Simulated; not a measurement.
## Sb2W: course of a relaxation

Method: DFT PBE, scalar-relativistic, plane waves, PAW. Run with 420 eV cutoff, 12×12×12 k-mesh, Gaussian smearing of 0.10 eV, no spin polarisation.

What was changed: 2 of 3 W sites taken by Sb, cell and atoms relaxed.

Spin–orbit coupling is left out, which can shift energies with elements as heavy as these.

Command:

```bash
dft run input.yaml --threads 1 --pin off --max-ram 2560MiB --backend cpu --events-out ev --progress --plain --runs-dir out
```

Input:

```yaml
crystal:
  lattice:
    - [3.5897701917, 0.0, 0.0]
    - [0.0, 3.5897701917, 0.0]
    - [-1.7948850958, -1.7948850958, 5.3846552875]
  atoms:
    - { symbol: W, position: [0.0, 0.0, 0.0] }
    - { symbol: Sb, position: [0.3333333333, 0.3333333333, 0.6666666667] }
    - { symbol: Sb, position: [0.6666666667, 0.6666666667, 0.3333333333] }
basis:
  ecutwfc: 420
kpoints:
  mp_grid: { grid: [12, 12, 12] }
hamiltonian:
  xc: pbe
scf:
  occupations: { method: gaussian, width: 0.1 }
output:
  forces: true
  stress: true
  eigenvalues: true
relax:
  adjacent_minimum: "off"
  f_tol: 0.015
  max_steps: 60
  cell: { stress_tol: 0.15 }
```

F is the free energy. Steps run on the plane waves of an earlier cell, but the last one, and at times one on the way, on a freshly chosen basis, so a repeated geometry can differ a little in energy.

Steps:

| step | F − F(1) (eV) | largest force component (eV/Å) | V (Å³/atom) | P (GPa) |
| --- | --- | --- | --- | --- |
| 1 | 0.0000 | 2.772 | 23.130 | -8.26 |
| 2 | -0.9030 | 0.983 | 22.024 | -2.76 |
| 3 | -1.0835 | 1.191 | 21.310 | 8.14 |
| 4 | -1.2834 | 0.219 | 22.590 | 0.18 |
| 5 | -1.3947 | 0.136 | 22.680 | 0.64 |
| 6 | -1.4370 | 0.147 | 23.099 | 0.09 |
| 7 | -1.4402 | 0.114 | 22.832 | -0.02 |
| 8 | -1.4422 | 0.023 | 22.922 | 0.05 |
| 9 | -1.4427 | 0.003 | 22.935 | 0.00 |
| 10 | -1.4567 | 0.006 | 22.935 | 0.38 |
| 11 | -1.4608 | 0.007 | 23.158 | 0.12 |
| 12 | -1.4616 | 0.006 | 23.307 | 0.04 |
| 13 | -1.4620 | 0.005 | 23.307 | 0.04 |

Relaxed structure:

```yaml
crystal:
  lattice:
    - [3.28485, 0.00000, 0.00000]
    - [0.00000, 3.28485, 0.00000]
    - [-1.64242, -1.64242, 6.48002]
  atoms:
    - { symbol: W, position: [0.00000, 0.00000, 0.00000] }
    - { symbol: Sb, position: [0.36901, 0.36901, 0.73803] }
    - { symbol: Sb, position: [0.63099, 0.63099, 0.26197] }
```

It takes space group I4/mmm (No. 139, tetragonal). The conventional cell has a = 3.285 Å, b = 3.285 Å, c = 12.960 Å, α = 90.00°, β = 90.00°, γ = 90.00°. W (site symmetry 4/mmm) is surrounded by 8 Sb at 2.88 Å and 4 W at 3.28 Å. Around Sb (site symmetry 4mm) lie 4 W at 2.88 Å and 4 Sb at 3.28 Å.

The run converged. It took 5.7 min on 1 thread of Arm Neoverse N1 (shared host), peak memory 0.52 GiB.